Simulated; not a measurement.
An unnamed-code run. Input:

Unnamed-code input:
```yaml
crystal:
  lattice:
    - [1.5675286016, 0.9050130601, 5.1038915365]
    - [-1.5675286016, 0.9050130601, 5.1038915365]
    - [0.0, -1.8100261202, 5.1038915365]
  atoms:
    - { symbol: Al, position: [0.9947336913, 0.9947336913, 0.9947336913] }
    - { symbol: N, position: [0.1271615424, 0.1271615424, 0.1271615424] }
    - { symbol: Si, position: [0.5069813563, 0.5069813563, 0.5069813563] }
    - { symbol: C, position: [0.6211564099, 0.6211564099, 0.6211564099] }
kpoints:
  mp_grid: { grid: [10, 10, 10] }
basis: { xc_grid: 2 }
hamiltonian:
  xc: pbe
  pseudopotentials: { kind: paw }
scf:
  occupations: { method: gaussian, width: 0.01 }
relax:
  f_tol: 0.01
  max_steps: 60
  cell: { stress_tol: 0.03 }
output: { eigenvalues: true }
```

Output (shortened):

```
Relaxation: its limit of steps is 60 (relax.max_steps)
basis.fft_grid_basis auto: the FFT boxes are laid along the combinations [[1, 0, -1], [0, 1, -1], [0, 0, 1]] of the cell's own vectors, 3.135, 3.135 and 5.415 …
Pseudopotentials: kind: paw
Pseudopotential: Al, paw, valence charge 3
Pseudopotential: N, paw, valence charge 5
Pseudopotential: Si, paw, valence charge 4
Pseudopotential: C, paw, valence charge 4
Functional definition: PBE
Crystal: 4 atoms, lattice volume = 43.443 Å³
Basis set: ecut = 420 eV, 833 PW (Γ), FFT grids on a1−a3, a2−a3, a3, exchange–correlation on 48×48×80 points (8 copies of the dense FFT grid, shifted against one another)
Bands: 12, of which v1, the nominal top of the filled ones, is band 8 counted from 1 (7 counted from 0)
Symmetry: 6 space group operations
Space group: R3m (ITA 160), of the structure as read, at distance tolerance 3.5e-5 Å
k-points: 116 of 1000 (time reversal used)
Initial wavefunctions: pseudopotential atomic-orbital guess
Eigensolver: davidson
Functional: x = pbe(κ = 0.804, μ = 0.2195149727645171), c = pbe(β = 0.06672455060314922)
SCF iter   1: F=—  HF=-1809.571816 eV  |F-HF|=—  |Δ(HF+E_count)|=         —  Δρ=5.55e-3  dr2=3.60e-2  ethr=1.77e-3  ⟨swp⟩=6.2  Hψ=10240  notcnv=0
all-band conjugate gradients solve this SCF's bands
preconditioner: auto → none
SCF iter   2: F=—  HF=-1809.561468 eV  |F-HF|=—  |Δ(HF+E_count)|=   1.03e-2  Δρ=2.04e-3  dr2=3.19e-3  ethr=2.25e-4  ⟨swp⟩=2.1  Hψ=2766  notcnv=0
SCF iter   3: F=—  HF=-1809.560569 eV  |F-HF|=—  |Δ(HF+E_count)|=   8.99e-4  Δρ=5.77e-4  dr2=8.26e-5  ethr=1.99e-5  ⟨swp⟩=2.9  Hψ=2684  notcnv=0
SCF iter   4: F=—  HF=-1809.560540 eV  |F-HF|=—  |Δ(HF+E_count)|=   2.91e-5  Δρ=1.67e-4  dr2=6.75e-6  ethr=5.16e-7  ⟨swp⟩=2.6  Hψ=2252  notcnv=0
SCF iter   5: F=—  HF=-1809.560543 eV  |F-HF|=—  |Δ(HF+E_count)|=   2.56e-6  Δρ=3.65e-5  dr2=1.34e-6  ethr=4.22e-8  ⟨swp⟩=2.2  Hψ=2075  notcnv=0
SCF iter   6: F=-1809.560543 eV  HF=-1809.560543 eV  |F-HF|=7.68e-9  |Δ(HF+E_count)|=   2.90e-7  Δρ=9.59e-6  dr2=3.96e-8  ethr=6.25e-10  ⟨swp⟩=3.3  Hψ=5755  notcnv=0
SCF 1 converged in 6 iterations: F = -1809.560543 eV  dr2 = 3.96e-8
relax step   1: F+E_penalty+E_count = -1809.56054252 eV  Δ(F+E_penalty+E_count) = +0.000e0 eV  max|allowed force component| = 3.412e-3 eV/Å  Δτ_max = 0.0000 Å  P = +0.030 GPa  Ω = 43.443 Å³  (6 SCF iters, dr2 threshold 1.00e-7 eV, accepted)
density extrapolation: transplant  |δρ|_rms = 7.092e-2 e/Å³  SAD shift = 6.721e-5 e/Å³
Crystal: 4 atoms, lattice volume = 43.447 Å³
Initial density: handed on by an earlier stage of this run
Initial wavefunctions: those handed on with the density
iter 1 solved again at ethr=2.32e-9 eV; its pass at ethr=3.10e-3 eV (dr2=3.71e-7 eV) is discarded
SCF iter   1: F=—  HF=-1809.560580 eV  |F-HF|=—  |Δ(HF+E_count)|=         —  Δρ=2.43e-5  dr2=4.05e-7  ethr=2.32e-9  ⟨swp⟩=2.1  Hψ=9553  notcnv=0
preconditioner: auto → none
SCF iter   2: F=—  HF=-1809.560535 eV  |F-HF|=—  |Δ(HF+E_count)|=   4.42e-5  Δρ=6.90e-6  dr2=3.68e-8  ethr=2.32e-9  ⟨swp⟩=2.0  Hψ=2320  notcnv=0
SCF iter   3: F=—  HF=-1809.560535 eV  |F-HF|=—  |Δ(HF+E_count)|=   6.02e-9  Δρ=3.05e-6  dr2=4.59e-9  ethr=2.30e-10  ⟨swp⟩=2.1  Hψ=1945  notcnv=0
iter 4 did not close the SCF: its close was put off for the readings that it lacked (scf_convergence_deferred on its scf_iter line)
SCF iter   4: F=-1809.560535 eV  HF=-1809.560535 eV  |F-HF|=9.73e-11  |Δ(HF+E_count)|=  2.23e-10  Δρ=9.71e-7  dr2=3.20e-10  ethr=2.87e-11  ⟨swp⟩=2.3  Hψ=2123  notcnv=0
iter 5 did not close the SCF: its close was put off for the readings that it lacked (scf_convergence_deferred on its scf_iter line)
SCF iter   5: F=-1809.560535 eV  HF=-1809.560535 eV  |F-HF|=1.64e-11  |Δ(HF+E_count)|=  1.76e-10  Δρ=2.27e-7  dr2=1.11e-11  ethr=2.00e-12  ⟨swp⟩=2.4  Hψ=2268  notcnv=0
SCF iter   6: F=-1809.560535 eV  HF=-1809.560535 eV  |F-HF|=2.27e-13  |Δ(HF+E_count)|=  1.86e-11  Δρ=1.40e-8  dr2=7.59e-14  ethr=1.00e-12  ⟨swp⟩=1.9  Hψ=3570  notcnv=0
SCF 2 converged in 6 iterations: F = -1809.560535 eV  dr2 = 7.59e-14
relax step   2: F+E_penalty+E_count = -1809.56053549 eV  Δ(F+E_penalty+E_count) = +7.033e-6 eV  max|allowed force component| = 1.276e-3 eV/Å  Δτ_max = 0.0001 Å  P = +0.015 GPa  Ω = 43.447 Å³  energy of the carried Pulay correction = -7.744e-6 eV  (6 SCF iters, dr2 threshold 2.86e-9 eV, accepted)
Crystal: 4 atoms, lattice volume = 43.447 Å³
Initial wavefunctions: pseudopotential atomic-orbital guess (no wavefunctions were taken with the density)
iter 1 solved again at ethr=2.70e-7 eV; its pass at ethr=3.10e-3 eV (dr2=4.32e-5 eV) is discarded
SCF iter   1: F=—  HF=-1809.560587 eV  |F-HF|=—  |Δ(HF+E_count)|=         —  Δρ=4.39e-6  dr2=6.16e-9  ethr=2.70e-7  ⟨swp⟩=3.0  Hψ=13944  notcnv=0
preconditioner: auto → none
SCF iter   2: F=—  HF=-1809.560542 eV  |F-HF|=—  |Δ(HF+E_count)|=   4.49e-5  Δρ=2.81e-6  dr2=5.25e-9  ethr=3.85e-11  ⟨swp⟩=3.1  Hψ=2976  notcnv=0
SCF iter   3: F=—  HF=-1809.560542 eV  |F-HF|=—  |Δ(HF+E_count)|=  9.16e-10  Δρ=1.64e-6  dr2=1.02e-9  ethr=3.28e-11  ⟨swp⟩=1.8  Hψ=1895  notcnv=0
SCF iter   4: F=—  HF=-1809.560542 eV  |F-HF|=—  |Δ(HF+E_count)|=  3.89e-11  Δρ=1.12e-6  dr2=4.01e-10  ethr=6.37e-12  ⟨swp⟩=1.0  Hψ=1392  notcnv=0
SCF iter   5: F=—  HF=-1809.560542 eV  |F-HF|=—  |Δ(HF+E_count)|=  3.77e-11  Δρ=3.12e-7  dr2=2.57e-11  ethr=2.51e-12  ⟨swp⟩=2.3  Hψ=2096  notcnv=0
SCF iter   6: F=-1809.560542 eV  HF=-1809.560542 eV  |F-HF|=9.09e-13  |Δ(HF+E_count)|=  6.82e-12  Δρ=1.28e-7  dr2=5.09e-12  ethr=1.00e-12  ⟨swp⟩=5.0  Hψ=5277  notcnv=0
SCF 3 converged in 6 iterations: F = -1809.560542 eV  dr2 = 5.09e-12
relax step   3: F+E_penalty+E_count = -1809.56054231 eV  Δ(F+E_penalty+E_count) = -6.828e-6 eV  max|allowed force component| = 1.289e-3 eV/Å  Δτ_max = 0.0000 Å  P = +0.016 GPa  Ω = 43.447 Å³  stress off target by 2.00e-2 GPa  SCF on the basis re-selected at this cell (its energy is not comparable with the rows above)  (6 SCF iters)
basis re-selected at this cell: Δ(F+E_penalty+E_count) = -6.828e-6 eV, ΔP = +0.000 GPa vs the last step
the relaxation is at rest under the 6 symmetry operations that the run kept from its start: a minimum is not shown …
SCF converged after 6 iterations
Free energy (F): -1809.560542 eV
Harris-Foulkes:  -1809.560542 eV  (|F-HF|=9.09e-13)
Internal energy: -1809.560542 eV  (E = F + TS)
E sigma→0 (E₀):  -1809.560542 eV
Fermi energy:    9.386956 eV
--- Per-component energies (eV) ---
  E_band       = 35.766224
  E_kinetic    = 291.647726
  E_local      = -344.657697  (includes V_loc(G=0)·N_el)
  E_nonlocal   = 106.874810
  E_hartree    = 114.727729
  E_xc         = -205.999178
  E_vxc        = -215.556309  (∫ρ·V_xc dr)
  E_paw        = -1206.782496  (= ΣΔE_a)
  E_vpaw       = -31.997849  (= ΣTr[D̂ρ^β])
  E_aug_tail   = 0.000106  (compensation charges beyond the density's cutoff)
  E_ewald      = -565.371541
  E_smearing   =  0.000000  (= −TS)
  E_closure    = 0.000000  (closes the sum)
  Σ components = -1809.560542   (vs F -1809.560542, Δ=0.00e0)
  [band-id]    e_kinetic+e_local+e_nonlocal+2·e_hartree+e_vxc+e_vpaw+e_augmentation_tail = 35.766243   (vs E_band 35.766224, Δ=1.92e-5)
--- Forces (eV/Å), atoms counted from 1 ---
  atom   1  Al     0.00000000     0.00000000     0.00107179
  atom   2  N      0.00000000     0.00000000    -0.00129166
  atom   3  Si     0.00000000     0.00000000     0.00038431
  atom   4  C      0.00000000     0.00000000    -0.00017373
  max |Σ_I F_I| component: 9.29e-6 eV/Å
--- Stress (GPa, compression-positive) ---
        0.019998       0.000000       0.000000
        0.000000       0.019998       0.000000
        0.000000       0.000000       0.006554
  P = ⅓ Tr σ = 0.0155 GPa (0.155 kbar)
  The stress holds the Pulay correction. Without it, at fixed plane waves, as pw.x and ABINIT print it: P = -0.3582 GPa
  The stress includes an estimate of the error left by incomplete SCF convergence (largest component  0.0000 GPa; it does not cover the PAW one-centre terms).
--- Band table (eV; the first three rows and the last of 116) ---
  k-point 0: bands = ["-8.7948", "-3.0910", "0.6871", "5.1103", "5.1103", "7.3462", "9.3504", "9.3504", "9.7291", "14.8643", "14.8643", "15.0915"]
  k-point 1: bands = ["-8.6665", "-2.9927", "0.8570", "4.3840", "4.9700", "7.2342", "8.6615", "9.1962", "10.4318", "14.0860", "15.1859", "15.7491"]
  k-point 2: bands = ["-8.2998", "-2.7242", "1.3213", "3.0099", "4.6347", "6.6933", "7.4249", "8.8269", "11.4412", "13.3209", "15.9814", "16.3399"]
  k-point 115: bands = ["-8.6814", "-3.8989", "3.6060", "4.0908", "5.1201", "5.1201", "9.2342", "9.2342", "10.7083", "15.3561", "15.3561", "15.4289"]
  band table: 12 of 12 bands, residual norms ≤ 1.0e-3 eV
--- Relaxed structure (2 steps of the walk, 2 accepted, 1 SCFs on fresh bases) ---
  F+E_penalty+E_count = -1809.56054231 eV   max|allowed force component| = 1.289e-3 eV/Å   (the final SCF, on the basis selected at the relaxed cell)
to start a new deck from the relaxed geometry:
  cell:  # Å, volume = 43.4467 Å³
    - [1.5675423773848731, 0.905021013549303, 5.104195208931255]
    - [-1.5675423773848731, 0.905021013549303, 5.104195208931255]
    - [0.0, -1.810042027098606, 5.104195208931255]
  atoms:
    - { symbol: Al, position: [0.9947355868063842, 0.9947355868063842, 0.9947355868063842] }
    - { symbol: N, position: [0.12715625840634767, 0.12715625840634767, 0.12715625840634767] }
    - { symbol: Si, position: [0.506984968796486, 0.506984968796486, 0.506984968796486] }
    - { symbol: C, position: [0.6211561858907821, 0.6211561858907821, 0.6211561858907821] }
```

Cost: around 16 core-seconds (rough) on shared cores.

The start of the workflow was typed in or built on a structure type; neither database checked (COD, Materials Project) lists it. Its standing as an ambient phase is unchecked. The PBE relaxation kept the symmetry of its start; its stability against distortions is not shown here.

Potentials: the later of the program's two PAW sets.

The unnamed code is a plane-wave DFT program.
